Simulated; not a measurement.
Input:

Input:
```yaml
crystal:
  lattice:
    - [0.0, 2.79, 2.79]
    - [2.79, 0.0, 2.79]
    - [2.79, 2.79, 0.0]
  atoms:
    - { symbol: Ca, position: [0.0, 0.0, 0.0] }
kpoints:
  mp_grid: { grid: [10, 10, 10] }
basis: { xc_grid: 2 }
hamiltonian:
  xc: pbe
  pseudopotentials: { kind: paw }
scf:
  occupations: { method: gaussian, width: 0.1 }
relax:
  f_tol: 0.02
  max_steps: 150
  cell: {}
output: { eigenvalues: true }
```

Output (shortened):

```
Pseudopotential: Ca, paw, valence charge 10
Functional definition: PBE
Crystal: 1 atoms, lattice volume = 43.435 Å³
Basis set: ecut = 420 eV, 869 PW (Γ), exchange–correlation on 54×54×54 points (8 copies of the dense FFT grid, shifted against one another)
Bands: 9, of which v1, the nominal top of the filled ones, is band 5 counted from 1 (4 counted from 0)
Symmetry: 48 space group operations
Space group: Fm-3m (ITA 225), of the structure as read, at distance tolerance 3.5e-5 Å
k-points: 47 of 1000
SCF iter   1: F=—  HF=-1816.862753 eV  |F-HF|=—  |Δ(HF+E_count)|=         —  Δρ=9.87e-4  dr2=6.39e-4  ethr=1.77e-3  ⟨swp⟩=5.5  Hψ=3380  notcnv=0
preconditioner: auto → none
SCF iter   2: F=—  HF=-1816.862950 eV  |F-HF|=—  |Δ(HF+E_count)|=   1.97e-4  Δρ=6.10e-4  dr2=2.52e-4  ethr=6.39e-6  ⟨swp⟩=2.3  Hψ=954  notcnv=0
SCF iter   3: F=—  HF=-1816.862990 eV  |F-HF|=—  |Δ(HF+E_count)|=   4.03e-5  Δρ=1.71e-4  dr2=2.54e-5  ethr=2.52e-6  ⟨swp⟩=1.3  Hψ=441  notcnv=0
SCF iter   4: F=—  HF=-1816.862980 eV  |F-HF|=—  |Δ(HF+E_count)|=   1.05e-5  Δρ=5.74e-5  dr2=1.78e-6  ethr=2.54e-7  ⟨swp⟩=2.5  Hψ=665  notcnv=0
SCF iter   5: F=—  HF=-1816.862981 eV  |F-HF|=—  |Δ(HF+E_count)|=   5.16e-7  Δρ=1.93e-5  dr2=3.63e-7  ethr=1.78e-8  ⟨swp⟩=2.6  Hψ=640  notcnv=0
SCF iter   6: F=-1816.862980 eV  HF=-1816.862980 eV  |F-HF|=2.07e-8  |Δ(HF+E_count)|=   1.22e-7  Δρ=6.08e-6  dr2=3.61e-8  ethr=1.00e-9  ⟨swp⟩=4.9  Hψ=2095  notcnv=0
SCF 1 converged in 6 iterations: F = -1816.862980 eV  dr2 = 3.61e-8
relax step   1: F+E_penalty+E_count = -1816.86298036 eV  Δ(F+E_penalty+E_count) = +0.000e0 eV  max|allowed force component| = 0.000e0 eV/Å  Δτ_max = 0.0000 Å  P = -0.493 GPa  Ω = 43.435 Å³  (6 SCF iters, dr2 threshold 1.00e-7 eV, accepted)
Crystal: 1 atoms, lattice volume = 42.887 Å³
iter 1 solved again at ethr=2.05e-7 eV; its pass at ethr=3.10e-3 eV (dr2=2.05e-5 eV) is discarded
SCF iter   1: F=—  HF=-1816.864338 eV  |F-HF|=—  |Δ(HF+E_count)|=         —  Δρ=1.60e-4  dr2=1.65e-5  ethr=2.05e-7  ⟨swp⟩=2.1  Hψ=3593  notcnv=0
preconditioner: auto → none
SCF iter   2: F=—  HF=-1816.864338 eV  |F-HF|=—  |Δ(HF+E_count)|=   6.59e-8  Δρ=8.63e-5  dr2=3.43e-6  ethr=1.65e-7  ⟨swp⟩=2.2  Hψ=580  notcnv=0
SCF iter   3: F=—  HF=-1816.864338 eV  |F-HF|=—  |Δ(HF+E_count)|=   5.78e-7  Δρ=1.44e-5  dr2=1.05e-7  ethr=3.43e-8  ⟨swp⟩=1.0  Hψ=423  notcnv=0
SCF iter   4: F=-1816.864338 eV  HF=-1816.864338 eV  |F-HF|=2.11e-11  |Δ(HF+E_count)|=   1.12e-8  Δρ=2.55e-6  dr2=8.27e-10  ethr=1.00e-9  ⟨swp⟩=5.0  Hψ=2186  notcnv=0
SCF 2 converged in 4 iterations: F = -1816.864338 eV  dr2 = 8.27e-10
relax step   2: F+E_penalty+E_count = -1816.86433828 eV  Δ(F+E_penalty+E_count) = -1.358e-3 eV  max|allowed force component| = 0.000e0 eV/Å  Δτ_max = 0.0000 Å  P = -0.286 GPa  Ω = 42.887 Å³  energy of the carried Pulay correction = +2.160e-5 eV  (4 SCF iters, …
Crystal: 1 atoms, lattice volume = 42.153 Å³
iter 1 solved again at ethr=3.10e-7 eV; its pass at ethr=3.10e-3 eV (dr2=3.10e-5 eV) is discarded
SCF iter   1: F=—  HF=-1816.865007 eV  |F-HF|=—  |Δ(HF+E_count)|=         —  Δρ=2.20e-4  dr2=2.99e-5  ethr=3.10e-7  ⟨swp⟩=2.2  Hψ=3612  notcnv=0
preconditioner: auto → none
SCF iter   2: F=—  HF=-1816.865007 eV  |F-HF|=—  |Δ(HF+E_count)|=   2.06e-7  Δρ=1.19e-4  dr2=6.46e-6  ethr=2.99e-7  ⟨swp⟩=2.0  Hψ=573  notcnv=0
SCF iter   3: F=—  HF=-1816.865009 eV  |F-HF|=—  |Δ(HF+E_count)|=   1.18e-6  Δρ=1.96e-5  dr2=1.86e-7  ethr=6.46e-8  ⟨swp⟩=1.0  Hψ=423  notcnv=0
SCF iter   4: F=-1816.865009 eV  HF=-1816.865009 eV  |F-HF|=6.14e-12  |Δ(HF+E_count)|=   1.07e-8  Δρ=3.76e-6  dr2=1.57e-9  ethr=1.00e-9  ⟨swp⟩=5.0  Hψ=2295  notcnv=0
SCF 3 converged in 4 iterations: F = -1816.865009 eV  dr2 = 1.57e-9
relax step   3: F+E_penalty+E_count = -1816.86500862 eV  Δ(F+E_penalty+E_count) = -6.703e-4 eV  max|allowed force component| = 0.000e0 eV/Å  Δτ_max = 0.0000 Å  P = +0.010 GPa  Ω = 42.153 Å³  energy of the carried Pulay correction = +5.100e-5 eV  (4 SCF iters, …
Crystal: 1 atoms, lattice volume = 42.153 Å³
iter 1 solved again at ethr=4.47e-8 eV; its pass at ethr=3.10e-3 eV (dr2=4.47e-6 eV) is discarded
SCF iter   1: F=—  HF=-1816.864956 eV  |F-HF|=—  |Δ(HF+E_count)|=         —  Δρ=3.26e-5  dr2=6.10e-8  ethr=4.47e-8  ⟨swp⟩=3.5  Hψ=4759  notcnv=0
preconditioner: auto → none
SCF iter   2: F=—  HF=-1816.864958 eV  |F-HF|=—  |Δ(HF+E_count)|=   1.87e-6  Δρ=1.56e-5  dr2=1.31e-8  ethr=6.10e-10  ⟨swp⟩=1.2  Hψ=470  notcnv=0
SCF iter   3: F=—  HF=-1816.864958 eV  |F-HF|=—  |Δ(HF+E_count)|=   5.45e-9  Δρ=7.54e-7  dr2=8.22e-11  ethr=1.31e-10  ⟨swp⟩=1.7  Hψ=552  notcnv=0
SCF iter   4: F=-1816.864958 eV  HF=-1816.864958 eV  |F-HF|=2.05e-12  |Δ(HF+E_count)|=  1.00e-11  Δρ=1.52e-7  dr2=2.40e-12  ethr=1.00e-12  ⟨swp⟩=5.7  Hψ=1788  notcnv=0
SCF 4 converged in 4 iterations: F = -1816.864958 eV  dr2 = 2.40e-12
relax step   4: F+E_penalty+E_count = -1816.86495801 eV  Δ(F+E_penalty+E_count) = +5.061e-5 eV  max|allowed force component| = 0.000e0 eV/Å  Δτ_max = 0.0000 Å  P = +0.010 GPa  Ω = 42.153 Å³  stress off target by 1.01e-2 GPa  SCF on the basis re-selected at …
basis re-selected at this cell: Δ(F+E_penalty+E_count) = +5.061e-5 eV, ΔP =  0.000 GPa vs the last step
SCF converged after 4 iterations
Stability not checked: this state was not tested for a lower state beside it, because too few of the mixer's solves of this state at the end of the SCF gave a …
Free energy (F): -1816.864958 eV
Harris-Foulkes:  -1816.864958 eV  (|F-HF|=2.05e-12)
Internal energy: -1816.858540 eV  (E = F + TS)
E sigma→0 (E₀):  -1816.861749 eV
Entropy (-TS):   -0.006418 eV (-6.418 meV/atom)
Fermi energy:    4.973544 eV
--- Per-component energies (eV) ---
  E_band       = -175.234819
  E_kinetic    = 275.489082
  E_local      = -848.159427  (includes V_loc(G=0)·N_el)
  E_nonlocal   = 63.648203
  E_hartree    = 283.812848
  E_xc         = -135.887386
  E_vxc        = -169.373983  (∫ρ·V_xc dr)
  E_paw        = -858.240522  (= ΣΔE_a)
  E_vpaw       = -64.464414  (= ΣTr[D̂ρ^β])
  E_aug_tail   = -0.000006  (compensation charges beyond the density's cutoff)
  E_ewald      = -597.521333
  E_smearing   = -0.006418  (= −TS)
  E_closure    = 0.000000  (closes the sum)
  Σ components = -1816.864958   (vs F -1816.864958, Δ=0.00e0)
  [band-id]    e_kinetic+e_local+e_nonlocal+2·e_hartree+e_vxc+e_vpaw+e_augmentation_tail = -175.234848   (vs E_band -175.234819, Δ=-2.88e-5)
--- Forces (eV/Å), atoms counted from 1 ---
  atom   1  Ca     0.00000000     0.00000000     0.00000000
  max |Σ_I F_I| component: 0.0 eV/Å
--- Stress (GPa, compression-positive) ---
        0.010058       0.000000       0.000000
        0.000000       0.010058       0.000000
        0.000000       0.000000       0.010058
  P = ⅓ Tr σ = 0.0101 GPa (0.101 kbar)
--- Band table (eV; the first three rows and the last of 47) ---
  k-point 0: bands = ["-37.0822", "-17.9979", "-17.9979", "-17.9979", "0.9277", "7.2838", "7.2838", "7.2838", "8.3513"]
  k-point 1: bands = ["-37.0809", "-18.0113", "-17.9997", "-17.9997", "1.0981", "7.1029", "7.3461", "7.3461", "8.2988"]
  k-point 2: bands = ["-37.0775", "-18.0461", "-18.0045", "-18.0045", "1.5927", "6.6500", "7.4339", "7.4339", "8.2757"]
  k-point 46: bands = ["-37.0641", "-18.1006", "-18.0760", "-18.0495", "5.0617", "5.5952", "5.7090", "7.6725", "9.2205"]
--- Relaxed structure (3 steps of the walk, 3 accepted, 1 SCFs on fresh bases) ---
  F+E_penalty+E_count = -1816.86495801 eV   max|allowed force component| = 0.000e0 eV/Å   (the final SCF, on the basis selected at the relaxed cell)
  cell:  # Å, volume = 42.1526 Å³
    - [0.0, 2.762260727472333, 2.762260727472333]
    - [2.762260727472333, 0.0, 2.762260727472333]
    - [2.762260727472333, 2.762260727472333, 0.0]
  atoms:
    - { symbol: Ca, position: [0.0, 0.0, 0.0] }
```

Cost: around 5 core-seconds (rough) on shared cores.

The cell was relaxed with PBE under the symmetry of its start.

Potentials: the later of the program's two PAW sets.

The program is a plane-wave DFT code.
